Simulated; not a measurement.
FeBiO3:
```
CELL_PARAMETERS angstrom
     -2.86731     3.69482     2.99151
      2.86731    -3.69482     2.99151
      2.86731     3.69482    -2.99151
ATOMIC_POSITIONS crystal
  Bi 0.86386 0.11386 0.75000
  Fe 0.04532 0.54532 0.50000
  O  0.22705 0.47705 0.75000
  O  0.73010 0.46055 0.73045
  O  0.73010 0.99964 0.26955
  Bi 0.36386 0.11386 0.25000
  Fe 0.54532 0.54532 0.00000
  O  0.72705 0.47705 0.25000
  O  0.23010 0.46055 0.23045
  O  0.23010 0.99964 0.76955
```
Starting moments (μB, in the order of the atoms Bi Fe O O O Bi Fe O O O): 0.0 3.6 0.0 -0.2 -0.2 0.0 -3.6 0.0 0.2 0.2.

Relaxed with PBEsol. Special points in fractions of this cell's reciprocal vectors: Γ (0.000, 0.000, 0.000); X (0.500, -0.500, 0.500); F0 (0.401, -0.401, 0.599); Σ0 (-0.401, 0.401, 0.401); Λ0 (0.414, 0.414, -0.414); G0 (0.586, -0.414, 0.414); R (0.000, 0.500, 0.000); W (0.250, 0.250, 0.250); S (0.500, 0.000, 0.000); T (0.000, 0.000, 0.500).

**Question.** List the band energies nearest the valence-band maximum at these points for plane-wave PAW PBEsol.

**Answer.** In eV from the valence-band maximum; about four levels below and three above (degenerate sets whole), none deeper than 8.9 eV; points with the same levels are listed once.

```json
[
 {"k": "Γ ↑", "below": "-1.71 -1.61 -0.38 -0.18", "above": "0.89 0.93 0.94"},
 {"k": "X ↑", "below": "-1.33 -1.24 -0.82 -0.37", "above": "1.00 1.01 1.33"},
 {"k": "F0 ↑", "below": "-1.40 -1.36 -0.95 -0.29", "above": "1.02 1.21 1.34"},
 {"k": "Λ0 ↑", "below": "-1.46 -1.42 -0.63 -0.31", "above": "1.00 1.00 1.30"},
 {"k": "R ↑", "below": "-1.72 -1.70 -1.10 -0.20", "above": "0.91 1.02 1.24"},
 {"k": "W ↑", "below": "-1.61 -1.49 -1.10 -0.32", "above": "1.08 1.10 1.19"},
 {"k": "S ↑", "below": "-1.72 -1.61 -0.41 -0.10", "above": "0.74 0.98 1.35"},
 {"k": "T ↑", "below": "-1.61 -1.30 -1.00 -0.27", "above": "1.06 1.26 1.40"}
]
```

Space group Amm2. The start of the workflow was typed in or built on a structure type; neither database checked (COD, Materials Project) lists it. It is not the phase usual at ambient conditions (space group No. 161). The cell was relaxed with PBEsol under the symmetry of its start, as lowered by the spin order; its stability against distortions is not shown here. The final state is antiferromagnetic, chosen from 5 collinear starts compared on coarse meshes (ties went to the first, and starts can fall back to one state), not a proven ground state. No Hubbard U is applied. Point labels and valley counts follow the cell and symmetry of the run, lower than the named group. Spin–orbit coupling is left out wherever it is not named.

Potentials: the earlier of the program's two PAW sets. The files were generated under PBE; for other functionals the program regenerates the frozen cores, and for LDA and PBEsol the local potential too.
